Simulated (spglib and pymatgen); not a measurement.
A powder of MoN is hexagonal.

Simulated powder pattern, Cu Kα, λ = 1.54184 Å (kinematic, ideal powder, no thermal factors, no anomalous dispersion; the 18 strongest lines at most, above 1 %, up to 2θ = 90°):

```tsv
2θ (°)	I/Imax (%)
23.85	4.6
31.71	40
36.12	93
39.60	2.3
48.81	100
51.22	5.1
57.98	3.7
64.95	21
66.24	7.3
70.87	1.5
74.09	18
76.61	1.6
76.63	8.8
77.84	20
85.30	17
87.15	3.9
```

### Question
Assign Miller indices and find the cell.

### Answer
Centring P, a = 5.7430 Å, b = 5.7430 Å, c = 5.6436 Å, α = 90.00°, β = 90.00°, γ = 120.00°. Lines: 23.85° (1 0 -1 1), 31.71° (0002), 36.12° (2 0 -2 0), 39.60° (2 0 -2 1), 48.81° (2 0 -2 2), 51.22° (2 1 -3 1), 57.98° (3 0 -3 1), 64.95° (2 2 -4 0), 66.24° (0004), 70.87° (2 1 -3 3), 74.09° (2 2 -4 2), 76.61° (3 0 -3 3), 76.63° (4 0 -4 0), 77.84° (2 0 -2 4), 85.30° (4 0 -4 2), 87.15° (3 2 -5 1). The structure behind the pattern has space group P6₃mc (No. 186); the lines alone need not fix it.

Coordinates from mp-2811 of the Materials Project (computed, not measured). Analysis: spglib and pymatgen, 0.01 Å.
